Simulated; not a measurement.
**Structures of GaRePb: which is lowest?**

Plane-wave DFT with scalar-relativistic PAW potentials, cutoff 420 eV, Γ-centred meshes chosen by cell and gap, Gaussian smearing with energies taken to zero width. Every cell was relaxed (cell and atoms) in a run of its own, within the symmetry of its start. Functional: PBEsol.

Relaxed structures (starts from databases or built by putting these elements on another compound's sites):
A. P4/nmm, 6 atoms in the computed cell, a = 3.243 Å, c = 10.829 Å; sites (symmetry × multiplicity) Ga 4mm × 2, Pb 4mm × 2, Re 4mm × 2; start: built
B. I4mm, 3 atoms in the computed cell, a = 3.381 Å, c = 9.334 Å; sites (symmetry × multiplicity) Ga 4mm × 2, Re 4mm × 2, Pb 4mm × 2; start: built

Question: Rank them by energy. Could pressure change the order?

Answer:
| structure | group | E − E(lowest) (meV/atom) | V (Å³/atom) | gap on mesh (eV) |
| --- | --- | --- | --- | --- |
| A | P4/nmm | 0.0 | 18.98 | 0.00 |
| B | I4mm | 94 | 17.78 | 0.00 |

A is lowest, 94 meV/atom under B. B is denser by 1.20 Å³/atom, so pressure favours it: ΔE/ΔV, with ΔE in eV and 1 eV/Å³ = 160.2 GPa, gives about 13 GPa for equal enthalpy if both cells were rigid, a rough figure since the two compress differently. Other structures may lie lower than all of these, and vibrations aren't counted.

Spin-orbit coupling is left out, which matters for the bands of heavy elements. For Tl, Pb and Bi spin-orbit coupling shifts energies too.

Cost: of two timed runs behind this (PBEsol cell relaxation; inputs of 3 to 6 atoms), the shorter needed 3.1 min of wall time and the longer 8.7 min, on one thread of Arm Neoverse V2 (where recorded). Some hosts were shared, and the program was a development build.
